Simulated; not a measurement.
Phonons of a relaxed structure of WC by density-functional perturbation theory (low response-accuracy setting, no LO–TO term) at Γ and zone-boundary points with q components 0 or ½ of the primitive reciprocal vectors. All values below come from PBE (plane waves to 420 eV, PAW, scalar-relativistic). Γ-centred k-mesh 18×18×18, Fermi–Dirac smearing 0.05 eV. The values are rounded to 5 cm⁻¹; in metals and narrow-gap cells they move by 10 % and more with mesh and smearing.

```xyz
2
Lattice="0.0000 2.1900 2.1900 2.1900 0.0000 2.1900 2.1900 2.1900 0.0000" Properties=species:S:1:pos:R:3 pbc="T T T"
C      0.0000     0.0000     0.0000
W      2.1900     2.1900     2.1900
```

Space group Fm-3m (No. 225), rock salt type.

```csv
q,wavenumbers (cm⁻¹; i marks imaginary)
Γ,"0 (×3), 385 (×3)"
"L (½, 0, 0)","40 (×2), 130, 605 (×2), 680"
"X (½, ½, 0)","145i, 30 (×2), 515, 520 (×2)"
```

It is dynamically unstable: imaginary modes at X (½, ½, 0) (145i cm⁻¹).

Following the mode at X (½, ½, 0): The pattern moves C by 1.00, W by 0.92 (largest amplitude of each element, relative to the largest of all) and lowers the symmetry to P4/nmm (No. 129) in a cell of 4 atoms. On relaxation it does not go back: it reaches P4/nmm (No. 129), 0.03 eV/atom below the parent; volume +0.2 %.

Space group P4/nmm, origin choice 1 (No. 129); a = b = 3.062 Å, c = 4.488 Å, α = β = γ = 90.00°

```json
[
 {"atom": "C", "site": "2c", "symmetry": "4mm", "x": "0.0000", "y": "0.5000", "z": "0.2750"},
 {"atom": "W", "site": "2c", "symmetry": "4mm", "x": "0.5000", "y": "0.0000", "z": "0.2207"}
]
```

No spin polarisation in the result.

The first start was generated by placing the elements on the sites of a structure type. Materials Project lists a structure of WC in the same space group, Fm-3m (No. 225); the sites were not compared with it, nor with measured phases. Known forms of WC include space group No. 187.
